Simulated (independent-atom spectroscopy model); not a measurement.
**BaSrCeSnO₆: calculated X-ray and electron spectroscopy data**

Density 6.049 g/cm³ (from a DFT-relaxed cell); formula mass 580 g/mol; mass fractions Ba 23.7 %, Sr 15.1 %, Ce 24.2 %, Sn 20.5 %, O 16.6 %.

**Photoelectron survey.** Peak areas are calculated for a homogeneous solid (computed cross sections, dipole angular factors, TPP-2M paths, tabulated binding energies of the elements, no chemical shifts). The TPP-2M gap parameter is set to 0, which shortens the paths if the solid is an insulator. At this photon energy non-dipole terms are ignored and TPP-2M is extrapolated. Listed are full shells bound by more than 14 eV, with kinetic energy above 150 eV and area above 1 % of the strongest (a doublet is listed only if both partners pass the cuts on binding and kinetic energy, and then whole if its stronger partner passes 1 %); Auger lines and the 2s levels of N, O and F are left out, and shallow levels are bands in real solids.

Conditions: photon energy 5414.7 eV, 60° between source and analyser.

Peaks as binding energy (eV) (assignment, relative intensity): 14.8 (Ba 5p3/2, 1.8), 17.0 (Ba 5p1/2, 1.0), 17.0 (Ce 5p3/2, 2.2), 19.8 (Ce 5p1/2, 1.3), 20.1 (Sr 4p3/2, 1.4), 21.6 (Sr 4p1/2, 0.77), 23.9 (Sn 4d5/2, 2.0), 24.9 (Sn 4d3/2, 1.4), 30.3 (Ba 5s, 1.3), 37.8 (Ce 5s, 1.6), 38.9 (Sr 4s, 1.6), 83.6 (Sn 4p, 10.9), 89.9 (Ba 4d5/2, 5.3), 92.6 (Ba 4d3/2, 3.9), 109.0 (Ce 4d, 11.8), 134.2 (Sr 3d5/2, 1.9), 136.0 (Sr 3d3/2, 1.4), 137.1 (Sn 4s, 4.9), 178.6 (Ba 4p3/2, 12.2), 192.0 (Ba 4p1/2, 6.8), 206.5 (Ce 4p3/2, 14.1), 223.2 (Ce 4p1/2, 7.8), 253.5 (Ba 4s, 7.3), 270.0 (Sr 3p3/2, 11.7), 280.3 (Sr 3p1/2, 6.4), 291.0 (Ce 4s, 8.1), 358.7 (Sr 3s, 10.5), 484.9 (Sn 3d5/2, 14.0), 493.2 (Sn 3d3/2, 10.0), 532.0 (O 1s, 26.8), 714.6 (Sn 3p3/2, 35.7), 756.5 (Sn 3p1/2, 19.6), 780.5 (Ba 3d5/2, 27.5), 795.7 (Ba 3d3/2, 19.8), 883.8 (Ce 3d5/2, 33.5), 884.7 (Sn 3s, 21.0), 902.4 (Ce 3d3/2, 24.2), 1063.0 (Ba 3p3/2, 51.4), 1137.0 (Ba 3p1/2, 28.0), 1187.0 (Ce 3p3/2, 57.0), 1274.0 (Ce 3p1/2, 30.8), 1293.0 (Ba 3s, 25.9), 1436.0 (Ce 3s, 27.3), 1940.0 (Sr 2p3/2, 62.5), 2007.0 (Sr 2p1/2, 33.7), 2216.0 (Sr 2s, 41.5), 3929.0 (Sn 2p3/2, 100.0), 4156.0 (Sn 2p1/2, 48.9), 4465.0 (Sn 2s, 27.5).

**Electron mean free paths.** Calculated: TPP-2M for λ, Dirac partial waves of free atoms for elastic scattering, and the effective attenuation length L = λ(1 − 0.738 ω), ω being the single-scattering albedo. The TPP-2M gap parameter is set to 0, which shortens the paths if the solid is an insulator. Both formulas are extrapolated above 2 keV.

TPP-2M valence count per formula unit: 53; free-electron plasmon energy 21.4 eV.

| energy (eV) | inelastic λ (nm) | elastic (nm) | transport (nm) | albedo | attenuation length (nm) |
| --- | --- | --- | --- | --- | --- |
| 100 | 0.493 | 0.271 | 0.840 | 0.370 | 0.358 |
| 154 | 0.574 | 0.345 | 1.15 | 0.334 | 0.433 |
| 200 | 0.652 | 0.397 | 1.35 | 0.326 | 0.495 |
| 588 | 1.29 | 0.697 | 3.36 | 0.277 | 1.02 |
| 700 | 1.46 | 0.767 | 4.02 | 0.266 | 1.17 |
| 1000 | 1.90 | 0.940 | 6.03 | 0.240 | 1.56 |
| 5000 | 6.86 | 2.54 | 52.6 | 0.116 | 6.28 |
| 10000 | 12.3 | 4.05 | 149 | 0.076 | 11.6 |
